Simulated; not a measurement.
Input:

SiRu:
```xyz
8
Lattice="4.7047 0.0000 0.0000 0.0000 4.7047 0.0000 0.0000 0.0000 4.7047" Properties=species:S:1:pos:R:3 pbc="T T T"
Ru     0.6089     0.6089     0.6089
Ru     2.9613     1.7434     4.0958
Ru     4.0958     2.9613     1.7434
Ru     1.7434     4.0958     2.9613
Si     3.9406     3.9406     3.9406
Si     1.5882     3.1165     0.7641
Si     0.7641     1.5882     3.1165
Si     3.1165     0.7641     1.5882
```

This is the r²SCAN-relaxed structure. Tensor components refer to the Cartesian frame of this cell.

Q: All from the unnamed program at the r²SCAN level (PAW), unless another level is named. Predict the hole effective mass.

A: 0.66, 2.0, 2.3 mₑ (principal values).

Q: What about the valence-band maximum?

A: on the Γ–X line, 47 % of the way from Γ.

Q: Predict the conduction-band minimum.

A: off the standard path, at k = (0.000, 0.208, 0.315).

Space group P2_13. The cell was relaxed with r²SCAN under the symmetry of its start. No spin polarisation was allowed. Spin–orbit coupling is left out wherever it is not named.

Potentials: the later of the program's two PAW sets.

Edges and masses are those of Kohn–Sham bands, whose gap is no quasiparticle gap.
